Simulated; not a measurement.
Energy ranking of In₃AuF₃ structures

These are results of DFT PBE, scalar-relativistic, plane waves, PAW, not measurements. All cells share a 420 eV cutoff and Γ-centred k meshes spaced at most about 0.3 Å⁻¹ (about 0.25 or finer for metals, 2π included). No spin polarisation.

The zero of energy is the elements' standard structures at the same level (F₂ as a molecule); no fitted shifts are applied.

All energies are static (0 K, no zero-point motion). Only the structures computed here compete, so a lower one can exist. The k mesh leaves some 4 meV/atom of noise in the energy of each metallic cell. Weakly bound directions are ill-defined at this level, which has no dispersion term (P4mm), and this can change margins and order among such cells. Spin–orbit coupling, which can matter for Au, is left out. In Pm-3m, P4mm, Pmmm, I-4m2 an odd number of electrons in the primitive cell allows no gap without spin; a larger cell or a magnetic state could open one. A magnetic state wasn't ruled out in cells without spin, among them Pm-3m, P4mm, Pmmm, I-4m2.

Invented guesses were relaxed alike, and ends that match in structure were merged. ΔE counts from the first row. Coordination counts F atoms around Au and In (those within 1.25 times the shortest such distance or 1.15 times the sum of covalent radii; a plus sign parts nearer from farther groups; the shortest distance is added where it is long for a bond; a slash parts the counts of unlike sites).

```tsv
#	reached from	type and space group	atoms	Å³/atom	coordination	ΔE (meV/atom)	gap on mesh (eV)
1	random cell	Pm-3m (No. 221)	7	21.0	In 4 from 2.6 Å, Au 12 from 3.7 Å	0	0.00
2	random cell	P4mm (No. 99)	7	23.6	In 1/1+4 from 2.4 Å, Au 12 from 3.8 Å	6	0.00
3	random cell	Pmmm (No. 47)	7	22.4	In 3/4+4 from 2.8 Å, Au 8+4 from 3.9 Å	49	0.00
4	random cell	I-4m2 (No. 119)	7	22.4	In 3/4+4 from 2.8 Å, Au 8+4 from 3.9 Å	62	0.00
```

The lowest: Space group Pm-3m (No. 221), cubic, a = 5.280 Å. Around In lie 2 Au at 2.64 Å and 4 F at 2.64 Å; Au is surrounded by 6 In at 2.64 Å; F is surrounded by 4 In at 2.64 Å. Its energy over the elements is −1.42 eV/atom. A negative formation energy is needed for stability but isn't enough: competing phases decide. An observed structure of this formula, if there is one, may be missing.

```cif
data_structure
_symmetry_space_group_name_H-M 'Pm-3m'
_symmetry_Int_Tables_number 221
_cell_length_a 5.2798
_cell_length_b 5.2798
_cell_length_c 5.2798
_cell_angle_alpha 90.000
_cell_angle_beta 90.000
_cell_angle_gamma 90.000
_cell_volume 147.18
loop_
_atom_site_label
_atom_site_type_symbol
_atom_site_symmetry_multiplicity
_atom_site_Wyckoff_symbol
_atom_site_fract_x
_atom_site_fract_y
_atom_site_fract_z
_atom_site_occupancy
In1 In 3 d 0.50000 0.00000 0.00000 1
Au1 Au 1 a 0.00000 0.00000 0.00000 1
F1 F 3 c 0.00000 0.50000 0.50000 1
```

The second: Space group P4mm (No. 99), tetragonal, a = 5.187 Å, c = 6.136 Å. In on a site of symmetry 2mm has 1 F at 2.12 Å, 2 F at 2.66 Å and 2 Au at 2.68 Å; In on a site of symmetry 4mm is surrounded by 1 F at 2.38 Å and 4 F at 2.73 Å; Au has 4 In at 2.68 Å; F on a site of symmetry 4mm has 1 In at 2.38 Å, 4 In at 2.66 Å and 4 F at 3.01 Å; 1 more site not described. Counting F atoms around Au and In, the first has In 4 from 2.6 Å, Au 12 from 3.7 Å and the second has In 1/1+4 from 2.4 Å, Au 12 from 3.8 Å. Cells relaxed within their symmetry can be saddle points. Some structure types and database cells were kept out of the candidates from the start, so a known form may be missing.
